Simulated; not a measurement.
MoS2 with phosphorus replacing S: gradients before and after relaxing the atoms

Start: a supercell of MoS2 (space group P6_3/mmc) built from an entry of the Crystallography Open Database (COD), with all atoms left at the host's positions.

```
Mo P S
1.0
     9.50700    0.00000    0.00000
    -3.16900    5.48887    0.00000
     0.00000    0.00000   12.32400
Mo P S
12 1 23
Direct
  0.11111 0.33333 0.25000
  0.11111 0.83333 0.25000
  0.44444 0.33333 0.25000
  0.44444 0.83333 0.25000
  0.77778 0.33333 0.25000
  0.77778 0.83333 0.25000
  0.22222 0.16667 0.75000
  0.22222 0.66667 0.75000
  0.55556 0.16667 0.75000
  0.55556 0.66667 0.75000
  0.88889 0.16667 0.75000
  0.88889 0.66667 0.75000
  0.11111 0.33333 0.62300
  0.11111 0.83333 0.62300
  0.44444 0.33333 0.62300
  0.44444 0.83333 0.62300
  0.77778 0.33333 0.62300
  0.77778 0.83333 0.62300
  0.22222 0.16667 0.12300
  0.22222 0.66667 0.12300
  0.55556 0.16667 0.12300
  0.55556 0.66667 0.12300
  0.88889 0.16667 0.12300
  0.88889 0.66667 0.12300
  0.11111 0.33333 0.87700
  0.11111 0.83333 0.87700
  0.44444 0.33333 0.87700
  0.44444 0.83333 0.87700
  0.77778 0.33333 0.87700
  0.77778 0.83333 0.87700
  0.22222 0.16667 0.37700
  0.22222 0.66667 0.37700
  0.55556 0.16667 0.37700
  0.55556 0.66667 0.37700
  0.88889 0.16667 0.37700
  0.88889 0.66667 0.37700
```

Atom numbers follow the list; atoms alike are taken as one site, whose name carries the number of the first.

Level of theory: DFT, PBE, plane waves and PAW, scalar-relativistic, 420 eV cutoff, Γ-centred 3×4×2 k-points, Fermi–Dirac smearing 0.01 eV, cell charge -1.

The largest force at the start is 0.88 eV/Å. Relaxing the ions at fixed cell moves them by 0.060 Å at most (atom 13, P) and 0.013 Å rms.

```json
{"site": "Mo7", "atom": "7", "moved (Å)": "0.006", "first shell before": "5 S at 2.41 Å, 1 P at 2.41 Å", "first shell after": "5 S at 2.40–2.41 Å, 1 P at 2.45 Å", "V_zz before (10²¹ V/m²)": "-9.07", "η before": "0.06"}
{"site": "Mo8", "atom": "8", "moved (Å)": "0.007", "first shell before": "5 S at 2.41 Å, 1 P at 2.41 Å", "first shell after": "5 S at 2.40–2.41 Å, 1 P at 2.44 Å", "V_zz before (10²¹ V/m²)": "-9.07", "η before": "0.06"}
{"site": "Mo9", "atom": "9", "moved (Å)": "0.003", "first shell before": "6 S at 2.41 Å", "first shell after": "6 S at 2.40–2.41 Å", "V_zz before (10²¹ V/m²)": "-7.03", "η before": "0.24"}
{"site": "Mo11", "atom": "11", "moved (Å)": "0.006", "first shell before": "5 S at 2.41 Å, 1 P at 2.41 Å", "first shell after": "5 S at 2.40–2.41 Å, 1 P at 2.44 Å", "V_zz before (10²¹ V/m²)": "-8.91", "η before": "0.11"}
{"site": "Mo12", "atom": "12", "moved (Å)": "0.010", "first shell before": "6 S at 2.41 Å", "first shell after": "6 S at 2.40 Å", "V_zz before (10²¹ V/m²)": "-6.82", "η before": "0.11"}
{"site": "P", "atom": "13", "moved (Å)": "0.060", "first shell before": "3 Mo at 2.41 Å", "first shell after": "3 Mo at 2.44–2.45 Å", "V_zz before (10²¹ V/m²)": "-6.21", "η before": "0.01"}
{"site": "S14", "atom": "14", "moved (Å)": "0.001", "first shell before": "3 Mo at 2.41 Å", "first shell after": "3 Mo at 2.40–2.41 Å", "V_zz before (10²¹ V/m²)": "-5.23", "η before": "0.07"}
{"site": "S17", "atom": "17", "moved (Å)": "0.008", "first shell before": "3 Mo at 2.41 Å", "first shell after": "3 Mo at 2.40–2.41 Å", "V_zz before (10²¹ V/m²)": "-5.19", "η before": "0.11"}
{"site": "S28", "atom": "28", "moved (Å)": "0.012", "first shell before": "3 Mo at 2.41 Å", "first shell after": "3 Mo at 2.40–2.41 Å", "V_zz before (10²¹ V/m²)": "-4.78", "η before": "0.22"}
{"site": "S31", "atom": "31", "moved (Å)": "0.008", "first shell before": "3 Mo at 2.41 Å", "first shell after": "3 Mo at 2.41 Å", "V_zz before (10²¹ V/m²)": "-5.15", "η before": "0.02"}
```

Problem. What are V_zz and η after the relaxation?

Solution. 

| site | atom | V_zz after | η after | change of V_zz |
| --- | --- | --- | --- | --- |
| Mo7 | 7 | -8.56 | 0.03 | +0.51 |
| Mo8 | 8 | -8.58 | 0.03 | +0.49 |
| Mo9 | 9 | -7.13 | 0.20 | -0.10 |
| Mo11 | 11 | -8.38 | 0.08 | +0.53 |
| Mo12 | 12 | -6.96 | 0.10 | -0.14 |
| P | 13 | -6.01 | 0.01 | +0.20 |
| S14 | 14 | -5.29 | 0.16 | -0.06 |
| S17 | 17 | -5.20 | 0.14 | -0.01 |
| S28 | 28 | -4.98 | 0.23 | -0.20 |
| S31 | 31 | -5.07 | 0.02 | +0.08 |

The largest change of V_zz is on Mo11, from -8.91 to -8.38. In per cent, |V_zz| changes by -6 to +2 on Mo, -3 on P, -2 to +4 on S (all sites that start above 0.5). The table leaves out 24 of the 34 sites, with |V_zz| up to 7.89; their tensors move by 0.22 at most along any direction. The statements above cover all sites.

The defect repeats with the cell of 36 atoms, so it feels its images: sites between two images don't show the values beside a lone defect, and zeros or small values of η there can come from the images' arrangement. Mo and S carry a gradient in the pure host already, so the values there aren't the defect's effect alone. A uniform background compensates the cell's charge. Without spin–orbit coupling (the program notes it for Mo) the gradients can shift by some per cent, and by up to a factor of two, as the program warns.
Before: The neighbours have not yet relaxed around the defect (largest force 0.88 eV/Å), so a real crystal will differ.

Of two timed runs behind this (inputs of 36 atoms), the shorter took 99 s of wall time and the longer 4.1 min, on 4 threads of Arm Neoverse V1. Launch command: `dft run input.yaml --threads 4 --pin off --max-ram 8192MiB --backend cpu --events-out ev --progress --plain --runs-dir out`. The machines were shared, so the times are rough. The program was a development build.
